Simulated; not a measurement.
AlV2B2:
Space group P-6m2 (No. 187); a = 2.9441 Å, b = 2.9441 Å, c = 7.0508 Å, α = 90.00°, β = 90.00°, γ = 120.00°

```csv
atom,site,symmetry,x,y,z
V,2h,3m.,0.3333,0.6667,0.2987
Al,1a,-6m2,0.0000,0.0000,0.0000
B,1b,-6m2,0.0000,0.0000,0.5000
B,1f,-6m2,0.6667,0.3333,0.5000
```

Relaxed at zero pressure with PBEsol (plane waves, PAW).

Task: The volume is lowered by 3 % and shape and atoms relax at that volume. What pressure results, and how do the axes share the change?

Result: 6.1 GPa; a -0.9 %, b -0.9 %, c -1.2 %; the energy rises by 6 meV/atom.

Task: Give the new structure.

Result: 
Space group P-6m2 (No. 187); a = 2.9173 Å, b = 2.9173 Å, c = 6.9656 Å, α = 90.00°, β = 90.00°, γ = 120.00°

```tsv
atom	site	symmetry	x	y	z
V	2h	3m.	0.3333	0.6667	0.2967
Al	1a	-6m2	0.0000	0.0000	0.0000
B	1b	-6m2	0.0000	0.0000	0.5000
B	1f	-6m2	0.6667	0.3333	0.5000
```

The phase is kept; no other phase was compared at this pressure.

The start of the workflow was typed in or built on a structure type; neither database checked (COD, Materials Project) lists it. Whether it is the stable phase at ambient conditions was not checked. Symmetry was held in the PBEsol relaxation; whether a distortion lowers the energy is not shown. The workflow began spin-polarised and lost its moments.

Potentials: the earlier of the program's two PAW sets. The files were generated under PBE; for other functionals the program regenerates the frozen cores, and for LDA and PBEsol the local potential too.
